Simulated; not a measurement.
Input:

MgO:
```
MgO
1.0
    5.56596     0.00000     0.00000
    0.00000     5.56596     0.00000
    0.00000     0.00000     3.29312
Mg O
4 4
Direct
  0.32098   0.67902   0.00000
  0.67902   0.32098   0.00000
  0.82098   0.82098   0.50000
  0.17902   0.17902   0.50000
  0.31673   0.31673   0.00000
  0.68327   0.68327   0.00000
  0.18327   0.81673   0.50000
  0.81673   0.18327   0.50000
```

This is the PBE-relaxed structure.

Q: All from DFT-PBE with PAW potentials, unless another level is named. Estimate the formation energy from the elements (no fitted shifts).

A: -2580 meV/atom.

Q: And the valence-band maximum?

A: on the M–Γ line, 84 % of the way from M.

Q: What about the conduction-band minimum?

A: at Γ.

Space group P4_2/mnm. The start of the workflow was typed in or built on a structure type; neither database checked (COD, Materials Project) lists it. It is not the phase usual at ambient conditions (space group No. 225). The PBE relaxation kept the symmetry of its start; its stability against distortions is not shown here. The references are the lowest solids computed at this level, not always the standard phases (solids in place of the gases).

Potentials: the earlier of the program's two PAW sets.
